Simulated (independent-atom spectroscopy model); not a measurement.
# X-ray reflectivity of SiO₂ / Ag / Nb / Al₂O₃

Simulated: specular X-ray reflectivity by Parratt recursion with Névot-Croce roughness and Henke factors; no beam divergence or background; θ is the grazing angle of incidence, not 2θ. Photon energy 8047.8 eV; layers from the top.

| layer | density (g/cm³) | thickness (nm) | roughness of its top (nm) |
| --- | --- | --- | --- |
| SiO₂ | 1.89 | 3.45 | 0.42 |
| Ag | 9.87 | 7.95 | 0.31 |
| Nb | 7.62 | 13.4 | 0.45 |
| Al₂O₃ | 3.95 | substrate | 0.58 |

```csv
θ (°),log₁₀ R
0.09,-0.01
0.13,-0.02
0.17,-0.02
0.21,-0.03
0.25,-0.04
0.29,-0.06
0.33,-0.09
0.37,-0.16
0.41,-0.39
0.45,-0.68
0.49,-0.78
0.53,-1.16
0.57,-1.78
0.61,-1.95
0.65,-2.00
0.69,-2.43
0.73,-3.36
0.77,-2.67
0.81,-2.37
0.85,-2.41
0.89,-2.67
0.93,-2.79
0.97,-2.60
1.01,-2.53
1.05,-2.68
1.09,-3.05
1.13,-3.33
1.17,-3.15
1.21,-3.10
1.25,-3.28
1.29,-3.50
1.33,-3.34
1.37,-3.17
1.41,-3.18
1.45,-3.37
1.49,-3.61
1.53,-3.67
1.57,-3.64
1.61,-3.76
1.65,-4.08
1.69,-4.49
1.73,-4.40
1.77,-4.21
1.81,-4.23
1.85,-4.40
1.89,-4.53
1.93,-4.44
1.97,-4.31
2.01,-4.30
2.05,-4.42
2.09,-4.62
2.13,-4.73
2.17,-4.69
2.21,-4.68
2.25,-4.79
2.29,-4.95
2.33,-4.94
2.37,-4.80
2.41,-4.72
2.45,-4.75
```

The reflectivity stays below one half from 0.41° on. Away from its ends the grid shows 9 minima deeper than 0.02 in log₁₀ R, and log₁₀ R is -4.7 at 2.45°.
